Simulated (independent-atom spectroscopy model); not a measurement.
Simulated: angle-resolved photoelectron peak ratio of a uniform film on a substrate, with effective attenuation lengths from TPP-2M inelastic mean free paths (nominal band gaps) corrected for elastic scattering by the single-scattering albedo, Dirac-Hartree-Slater cross sections, magic-angle geometry in the dipole approximation. Angles are from the surface normal. Film NiO (6.23 g/cm³) on SiO₂ (2.2 g/cm³), photon energy 1486.7 eV, peaks Ni 2p3/2 (film) and Si 2s (substrate).

Attenuation lengths: 1.05 nm for the film peak in the film, 1.98 nm for the substrate peak in the film and 3.46 nm in the substrate.

Problem. The model is R = R∞·[1 − exp(−d/(L_f cos θ))]/exp(−d/(L_s cos θ)), with L_f and L_s the lengths of the film and substrate peaks in the film, and R∞ = 10.23 the ratio of the two bulk signals. How thick is the film?

| emission angle (°) | film/substrate ratio |
| --- | --- |
| 0 | 67.7 |
| 10 | 69.8 |
| 20 | 77.0 |
| 30 | 92.1 |
| 40 | 124 |
| 45 | 153 |
| 50 | 201 |
| 55 | 289 |

Solution. d = 3.8 nm. At normal emission 1 − exp(−d/L_f) = 0.973 and exp(−d/L_s) = 0.147, which gives R ≈ 67.7.
